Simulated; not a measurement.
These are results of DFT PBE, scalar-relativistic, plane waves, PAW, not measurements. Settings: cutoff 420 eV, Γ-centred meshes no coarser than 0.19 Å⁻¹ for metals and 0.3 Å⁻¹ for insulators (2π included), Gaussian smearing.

Temperature and zero-point effects are left out. Larger cells and other orderings weren't all tried, so the list isn't exhaustive. The k mesh leaves about 4 meV/atom of noise in metals. Weakly bound directions are ill-defined at this level, which has no dispersion term (BBr P-62m, BBr R-3m). No run is spin-polarised.

3 distinct structures were compared, and 2 of them are shown here.

**Question.** Which of these relaxed structures of BBr is the lowest in energy?
A.

Space group R-3m:H (No. 166). a = 3.079 Å, b = 3.079 Å, c = 28.111 Å, α = 90.00°, β = 90.00°, γ = 120.00°
| atom | site | symmetry | x | y | z |
| --- | --- | --- | --- | --- | --- |
| B | 6c | 3m | 0.3333 | 0.6667 | 0.8333 |
| Br | 6c | 3m | 0.6667 | 0.3333 | 0.7424 |

B.

Space group P-62m (No. 189). a = 7.515 Å, b = 7.515 Å, c = 3.247 Å, α = 90.00°, β = 90.00°, γ = 120.00°
```json
{"atom": "B", "site": "3f", "symmetry": "m2m", "x": "0.8710", "y": "0.8710", "z": "0.0000"}
{"atom": "Br", "site": "3g", "symmetry": "m2m", "x": "0.0000", "y": "0.3057", "z": "0.5000"}
```

**Answer.** B. The P-62m (No. 189) one; the other lies 563 meV/atom higher.

Cost: 5 of the runs behind this (PBE cell relaxation; inputs of 2 to 12 atoms) took 7.5 s to 15 min of wall time each (median 35 s), on 1 to 2 threads of various Arm Neoverse and Intel Xeon processors (where recorded). Some hosts were shared, so the times are rough. The program was a development build.
